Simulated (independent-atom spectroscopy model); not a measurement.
Photoelectron survey of Ti₅O₉

Material: Ti₅O₉, density 4.299 g/cm³ (from a DFT-relaxed cell). Peak areas are calculated for a homogeneous solid (computed cross sections, dipole angular factors, TPP-2M paths, tabulated binding energies of the elements, no chemical shifts). The TPP-2M gap parameter is set to 0, which shortens the paths if the solid is an insulator. Listed are full shells bound by more than 14 eV, with kinetic energy above 150 eV and area above 1 % of the strongest (a doublet is listed only if both partners pass the cuts on binding and kinetic energy, and then whole if its stronger partner passes 1 %); Auger lines and the 2s levels of N, O and F are left out, and shallow levels are bands in real solids.

Input settings:

```yaml
task: "xps"
elements: ["Ti", "O"]
counts: [5, 9]
density: 4.299   # g/cm^3
photon_energy: 1486.7   # eV
source_analyser_angle: 45   # deg
valence_electrons: 74
tpp_gap_parameter: 0.0   # eV
```

Conditions: photon energy 1486.7 eV, 45° between source and analyser.

```
binding energy (eV)  assignment  relative intensity
               32.6       Ti 3p                20.7
               58.7       Ti 3s                10.8
              453.8    Ti 2p3/2               100.0
              460.2    Ti 2p1/2                51.5
              532.0        O 1s                88.3
              560.9       Ti 2s                54.0
```
